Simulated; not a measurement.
BAs:
```
CELL_PARAMETERS angstrom
      0.00000     2.38389     2.38389
      2.38389     0.00000     2.38389
      2.38389     2.38389     0.00000
ATOMIC_POSITIONS crystal
  B  0.75000 0.75000 0.75000
  As 0.00000 0.00000 0.00000
```

x, y and z are the axes in which the lattice vectors are written.

Q: Give the proper piezoelectric stress tensor with relaxed ions from DFT-PBEsol with PAW potentials.

A: In C/m², rows x, y, z, Voigt columns; mesh uncertainty up to 0.01.
```
 0.00   0.00   0.00  -0.16   0.00   0.00
 0.00   0.00   0.00   0.00  -0.16   0.00
 0.00   0.00   0.00   0.00   0.00  -0.16
```

The elastic tensor of the same run (GPa):

|  | 1 | 2 | 3 | 4 | 5 | 6 |
|---|---|---|---|---|---|---|
| 1 | 278 | 71.7 | 71.7 | 0.0 | 0.0 | 0.0 |
| 2 | 71.7 | 278 | 71.7 | 0.0 | 0.0 | 0.0 |
| 3 | 71.7 | 71.7 | 278 | 0.0 | 0.0 | 0.0 |
| 4 | 0.0 | 0.0 | 0.0 | 150 | 0.0 | 0.0 |
| 5 | 0.0 | 0.0 | 0.0 | 0.0 | 150 | 0.0 |
| 6 | 0.0 | 0.0 | 0.0 | 0.0 | 0.0 | 150 |

Q: Convert to strain constants d = e·S.

A: In pC/N:
```
 0.0   0.0   0.0  -1.0   0.0   0.0
 0.0   0.0   0.0   0.0  -1.0   0.0
 0.0   0.0   0.0   0.0   0.0  -1.0
```

Space group F-43m (zinc blende). The PBEsol relaxation kept the symmetry of its start. Signs of piezoelectric constants follow the polarity of the cell as given.

Potentials: the earlier of the program's two PAW sets. The files were generated under PBE; for other functionals the program regenerates the frozen cores, and for LDA and PBEsol the local potential too.
